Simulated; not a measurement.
Computed with DFT PBE, scalar-relativistic, plane waves, PAW. No spin polarisation.

A search for Na₂Ta₂AlSi relaxed 23 candidates briefly (structure types from databases with the species swapped and random cells on Wyckoff sites, of up to 6 atoms) and refined the best few, then tested the leader with random kicks and phonons.

The zero of energy is the elements' standard structures at the same level; no fitted shifts are applied.

Task: What did the search find?

Result: Space group P4mm (No. 99), tetragonal, a = 3.414 Å, c = 11.465 Å. Na on its first site has 4 Si at 3.24 Å, 1 Ta at 3.30 Å, 4 Na at 3.41 Å and 4 Na at 3.88 Å; around Na on its second site lie 4 Al at 3.30 Å, 4 Na at 3.41 Å, 1 Ta at 3.58 Å and 4 Na at 3.88 Å; Ta on its first site is surrounded by 4 Si at 2.67 Å, 4 Ta at 2.87 Å, 1 Al at 2.87 Å, 1 Na at 3.30 Å and 4 Ta at 3.41 Å; Al is surrounded by 5 Ta at 2.75–2.87 Å, 4 Na at 3.30 Å and 4 Al at 3.41 Å; Si has 5 Ta at 2.67–2.68 Å, 4 Na at 3.24 Å and 4 Si at 3.41 Å; 1 more site not described. It came from a cell built on the sites of a database cell of LaYMn2Si2 (P4mm), after a further fall when its atoms were moved at random. Its energy over the elements is −0.05 eV/atom, and it has no gap on the mesh. Its phonons show no mode under −5 cm⁻¹ on the q points computed, but dip to 10i cm⁻¹ between them, so its stability is open. With its atoms moved at random it came back.

```xyz
6
Lattice="3.4136 0.0000 0.0000 0.0000 3.4136 0.0000 0.0000 0.0000 11.4646" Properties=species:S:1:pos:R:3 pbc="T T T"
Na    0.0000    0.0000    1.5819
Na    1.7068    1.7068   10.0048
Ta    0.0000    0.0000    4.8804
Ta    1.7068    1.7068    6.4295
Al    0.0000    0.0000    7.7524
Si    1.7068    1.7068    3.7448
```

It is the lowest that this search found, not a proven ground state; larger cells weren't tried, and a mixture of other phases may lie lower. These runs have no spin–orbit coupling, which can matter for Ta. The runs of the search kept here took about 180 CPU minutes on Arm Neoverse V2, a shared host. Some types were kept out of the candidates beforehand, so the set may lack a known form.
